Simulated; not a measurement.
Monolayer WP4Si2 (MA2Z4 (prismatic core, outer Z over the empty site)-type, P-6m2 in the vacuum cell, 7 atoms) under equal strain ε along x and y, atoms relaxed, the unnamed program at the r²SCAN+D4 level (PAW). Strained cells keep size and symmetry, so buckling is not allowed; words on stability below refer to the unstrained layer.

```
ε (%)  tension xx (N/m)  gap on the k-mesh (eV)
-----  ----------------  ----------------------
-4               -13.65                    0.95
-2                -6.42                    0.73
0                  0.01                    0.58
2                     ?                       ?
4                 10.73                    0.34
```

### Question
Fit the shown tensions and predict the withheld one.

### Answer
A parabola gives σ = 0.02 + 304.6ε + (-926)ε² N/m, whose slope estimates C11 + C12. At ε = 0.02 that is 5.74 N/m. The run itself gave 5.71 N/m.

### Question
Do the same for the gap, with a straight line.

### Answer
E_g = 0.61 + (-7.43)ε eV gives 0.46 eV. The run gave 0.50 eV.

The layer was typed in or built on a layer type; whether it exists free-standing was not checked. The r²SCAN+D4 relaxation kept the symmetry of its start; its stability against distortions is not shown here. No spin polarisation was allowed. Spin–orbit coupling is left out wherever it is not named.

Potentials: the later of the program's two PAW sets.
